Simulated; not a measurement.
**Settings compared: LuTl₂ClO₄**

The command:

```bash
dft run input.yaml --threads 1 --pin off --max-ram 2560MiB --backend cpu --events-out ev --progress --plain --runs-dir out
```

The input file (plane waves):

```yaml
crystal:
  lattice:
    - [3.815437, 0.0, 0.0]
    - [0.0, 3.815437, 0.0]
    - [0.0, 0.0, 8.838017]
  atoms:
    - { symbol: Cl, position: [0.0, 0.0, 0.5] }
    - { symbol: Lu, position: [0.0, 0.0, 0.0] }
    - { symbol: O, position: [0.5, 0.0, 0.848] }
    - { symbol: O, position: [0.0, 0.5, 0.848] }
    - { symbol: O, position: [0.5, 0.0, 0.152] }
    - { symbol: O, position: [0.0, 0.5, 0.152] }
    - { symbol: Tl, position: [0.5, 0.5, 0.7193] }
    - { symbol: Tl, position: [0.5, 0.5, 0.2807] }
  symmetry: { tolerance: 0.0003 }
kpoints:
  mp_grid: { grid: [5, 5, 2], shift: [0, 0, 0] }
magnetization:
  spin_polarized: false
scf:
  occupations: { method: fermi_dirac, width: 0.0146 }
hamiltonian:
  pseudopotentials: { kind: paw }
  xc: pbe
basis:
  ecutwfc: 420
output:
  forces: true
  stress: true
  eigenvalues: true
```

Origin of the cell: a known structure type with other elements, at an estimated volume, so it need not be a known compound.

Output of this run (shortened):

```
Pseudopotentials: kind: paw
Pseudopotential: Cl, paw, valence charge 7, recommended cutoff 420 eV (normal), Cl.paw
Pseudopotential: Lu, paw, valence charge 25, recommended cutoff 420 eV (normal), Lu.paw
Pseudopotential: O, paw, valence charge 6, recommended cutoff 420 eV (normal), O.paw
Pseudopotential: Tl, paw, valence charge 13, recommended cutoff 420 eV (normal), Tl.paw
Functional definition: PBE
  exchange = pbe_x(kappa = kappa, mu = beta*pi^2/3)
  correlation = pbe_c(beta = beta)
Crystal: 8 atoms, lattice volume = 128.660 Å³
Basis set: ecut = 420 eV, 2501 PW (Γ), exchange–correlation on 54×54×120 points (8 copies of the dense FFT grid, shifted against one another)
Bands: 50, of which v1, the nominal top of the filled ones, is band 41 counted from 1 (40 counted from 0)
Symmetry: 16 space group operations
[… 10 lines left out …]
Initial density: superposition of atomic densities (neutral atoms: chi_scale 0, normalization atom), corrected by the library's trained network
Functional: x = pbe(κ = 0.804, μ = 0.219515), c = pbe(β = 0.066725)
SCF iter   1: F=—  HF=-40970.368657 eV  Δρ=3.34e-3  dr2=3.01e-2  defer=1
SCF iter   2: F=—  HF=-40970.364081 eV  Δρ=2.10e-3  dr2=4.70e-3  defer=27
SCF iter   3: F=—  HF=-40970.364150 eV  Δρ=1.30e-3  dr2=1.87e-3  defer=15
SCF iter   4: F=—  HF=-40970.363308 eV  Δρ=3.90e-4  dr2=2.54e-4  defer=15
SCF iter   5: F=—  HF=-40970.363359 eV  Δρ=1.87e-4  dr2=5.20e-5  defer=15
SCF iter   6: F=—  HF=-40970.363329 eV  Δρ=8.56e-5  dr2=1.45e-5  defer=6
SCF iter   7: F=—  HF=-40970.363347 eV  Δρ=3.11e-5  dr2=2.77e-6  defer=6
SCF iter   8: F=—  HF=-40970.363349 eV  Δρ=1.13e-5  dr2=5.27e-7  defer=6
SCF iter   9: F=-40970.363349 eV  HF=-40970.363349 eV  Δρ=2.84e-6  dr2=6.96e-9
SCF 1 converged in 9 iterations: F = -40970.363349 eV  dr2 = 6.96e-9
SCF converged after 9 iterations
Free energy (F): -40970.363349 eV
Harris-Foulkes:  -40970.363349 eV  (|F-HF|=1.70e-9)
Internal energy: -40970.361778 eV  (E = F + TS)
E sigma→0 (E₀):  -40970.362564 eV
Entropy (-TS):   -0.001571 eV (-0.196 meV/atom)
Fermi energy:    8.803646 eV
--- Per-component energies (eV) ---
  E_band       = -8.878266
  E_kinetic    = 1958.361041
  E_local      = -13444.024376  (includes V_loc(G=0)·N_el)
  E_nonlocal   = 1433.536012
  E_hartree    = 5715.697648
  E_xc         = -1074.742281
  E_vxc        = -1033.120482  (∫ρ·V_xc dr)
  E_paw        = -29009.181695  (= ΣΔE_a)
  E_vpaw       = -355.040402  (= ΣTr[D̂ρ^β])
  E_aug_tail   = 0.009905  (compensation charges beyond the density's cutoff)
  E_ewald      = -6550.018032
  E_smearing   = -0.001571  (= −TS)
  Σ components = -40970.363349   (vs F -40970.363349, Δ=0.00e0)
--- Forces (eV/Å), atoms counted from 1 ---
  atom   1  Cl     0.000000     0.000000     0.000000
  atom   2  Lu     0.000000     0.000000     0.000000
  atom   3  O      0.000000     0.000000    -0.110282
  atom   4  O      0.000000     0.000000    -0.110282
  atom   5  O      0.000000     0.000000     0.110282
  atom   6  O      0.000000     0.000000     0.110282
  atom   7  Tl     0.000000     0.000000     0.255207
  atom   8  Tl     0.000000     0.000000    -0.255207
  max |Σ_I F_I| component: 5.55e-17 eV/Å
--- Stress (GPa, compression-positive) ---
        5.855599       0.000000       0.000000
        0.000000       5.855599       0.000000
        0.000000       0.000000      -1.737865
  P = ⅓ Tr σ = 3.3244 GPa (33.244 kbar)
```

The same input was run again with these changes:

1. `crystal.symmetry` { tolerance: 0.0003 } → { detect: false }
2. `kpoints.mp_grid.shift` [0, 0, 0] → [0.5, 0.5, 0.5]; `kpoints.mp_grid.grid` [5, 5, 2] → [8, 8, 3]
3. `basis.ecutwfc` 420 → "44.1 Ry"
4. `crystal.atoms[0].symbol` Cl → CLx; `scf.max_iter` default → 60

| run | end | SCF iterations | P (GPa) | max force component (eV/Å) | moment (μB) | ΔE(σ→0) (meV/atom) |
| --- | --- | --- | --- | --- | --- | --- |
| base | converged | 9 | 3.32 | 0.255 | – | 0 |
| 1 | converged | 9 | 3.32 | 0.255 | – | 0.00 |
| 2 | converged | 9 | 3.45 | 0.390 | – | 1.89 |
| 3 | converged | 9 | 3.30 | 0.258 | – | -3.65 |
| 4 | input refused | 0 | – | – | – | – |

Energies are compared only where functional, datasets, charge and starting cell are the same.

Caveats of the base run: no spin, though holes on the anions or broken bonds may carry moments; no spin-orbit coupling, though heavy elements are present; the k mesh is coarse if the cell is a metal.

The base run took 7 s of wall time on 1 CPU thread(s) of a shared host, from the program's own first density.
